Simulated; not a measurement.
**Two-dimensional Nb$_{2}$OTe$_{2}$, first-principles data**

Nb2OTe2:
```yaml
crystal:
  lattice:
    - [4.16932, 0.00000, 0.00000]
    - [0.00000, 4.16932, 0.00000]
    - [0.00000, 0.00000, 34.00000]
  atoms:
    - { symbol: O, position: [0.00000, 0.00000, 0.50000] }
    - { symbol: Nb, position: [0.00000, 0.50000, 0.50000] }
    - { symbol: Nb, position: [0.50000, 0.00000, 0.50000] }
    - { symbol: Te, position: [0.50000, 0.50000, 0.55977] }
    - { symbol: Te, position: [0.50000, 0.50000, 0.44023] }
```
The run is spin-polarised; directions of the spins, atom by atom: 0 ↑ ↓ 0 0.
Free-standing layer in the xy plane with vacuum along z and no interaction between images.

Method: r²SCAN+D4 in a plane-wave PAW code. Lattice and atoms are relaxed at this level; other levels are named.

**Structure**

| Quantity | Value |
|---|---|
| In-plane lattice | a = 4.169 Å |
| Distance between the outermost nuclei | 4.06 Å |

**Electronic structure**

| Quantity | Value |
|---|---|
| Electronic character | metallic |
| Work function | 4.71 eV |

**Magnetism**

| Item | Result |
|---|---|
| Magnetic order | antiferromagnetic |
| Net moment | 0.00 μB per atom |

**Charges**

| Item | Value |
|---|---|
| Bader charges | O -1.32, Nb +1.37, Te -0.71 e |

Space group P4/mmm (V2Se2O-type). The layer was typed in or built on a layer type; whether it exists free-standing was not checked. Symmetry was held in the r²SCAN+D4 relaxation, as lowered by the spin order; whether a distortion lowers the energy is not shown. The final state is antiferromagnetic, not a proven ground state. A ferromagnetic start lost its moments and ended higher in energy, as did a second antiferromagnetic solution with smaller Nb moments. No Hubbard U is applied. Spin–orbit coupling is left out wherever it is not named.

Potentials: the later of the program's two PAW sets.
